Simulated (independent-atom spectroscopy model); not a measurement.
## X-ray reflectivity of WO₃ / GaN

Calculated: specular X-ray reflectivity by Parratt recursion with Névot-Croce roughness and Henke factors; no beam divergence or background; θ is the grazing angle of incidence, not 2θ. Photon energy 17479.3 eV; layers from the top.

| layer | density (g/cm³) | thickness (nm) | roughness of its top (nm) |
| --- | --- | --- | --- |
| WO₃ | 6.76 | 23.5 | 0.26 |
| GaN | 6.15 | substrate | 0.96 |

(θ (°), log₁₀ R): (0.070, -0.03), (0.090, -0.04), (0.110, -0.06), (0.130, -0.09), (0.150, -0.16), (0.170, -0.63), (0.190, -1.09), (0.210, -1.34), (0.230, -1.59), (0.250, -1.81), (0.270, -1.95), (0.290, -2.10), (0.310, -2.27), (0.330, -2.39), (0.350, -2.49), (0.370, -2.61), (0.390, -2.73), (0.410, -2.83), (0.430, -2.90), (0.450, -3.00), (0.470, -3.10), (0.490, -3.18), (0.510, -3.24), (0.530, -3.32), (0.550, -3.41), (0.570, -3.48), (0.590, -3.54), (0.610, -3.60), (0.630, -3.68), (0.650, -3.74), (0.670, -3.79), (0.690, -3.85), (0.710, -3.92), (0.730, -3.98), (0.750, -4.03), (0.770, -4.08), (0.790, -4.14), (0.810, -4.19), (0.830, -4.24), (0.850, -4.30)

The reflectivity stays below one half from 0.17° on. Away from its ends the grid shows no minima deeper than 0.02 in log₁₀ R, and log₁₀ R is -4.3 at 0.85°.
